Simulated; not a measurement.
A geometry of BaTiO3 away from equilibrium: step 2 of the relaxation of a generated cell, BaTiO3 placed in the LiNbO3 structure type. These are PBEsol (plane waves to 420 eV, PAW, scalar-relativistic) values and carry that method's errors. Γ-centred k-mesh 5×5×5 on the run's cell (coarser than for final values), Fermi–Dirac smearing 0.05 eV. The plane waves were selected for a different cell earlier on the path.

```
BaTiO3
1.0
    2.89618     1.67211     4.95105
   -2.89618     1.67211     4.95105
    0.00000    -3.34422     4.95105
Ba Ti O
2 2 6
Direct
  0.71713   0.71713   0.71713
  0.21713   0.21713   0.21713
  0.98497   0.98497   0.98497
  0.48497   0.48497   0.48497
  0.67281   0.82708   0.24772
  0.82708   0.24772   0.67281
  0.24772   0.67281   0.82708
  0.74772   0.32708   0.17281
  0.32708   0.17281   0.74772
  0.17281   0.74772   0.32708
```

**Question.** What forces act on the atoms (eV/Å)?

**Answer.** 
```csv
atom,Fx,Fy,Fz
Ba1,0.00,0.00,1.01
Ba2,0.00,0.00,1.01
Ti3,0.00,0.00,-2.00
Ti4,0.00,0.00,-2.00
O5,1.60,1.00,0.33
O6,0.07,-1.88,0.33
O7,-1.66,0.88,0.33
O8,-0.07,-1.88,0.33
O9,-1.60,1.00,0.33
O10,1.66,0.88,0.33
```

The path ends in R3m (No. 160). No spin polarisation in the result.

The run could not lose the symmetry of its start.

The first start was generated by placing the elements on the sites of a structure type. A measured structure of BaTiO3 has the same space group, R3m (No. 160); the sites were not compared with it. Another known form has space group No. 99.
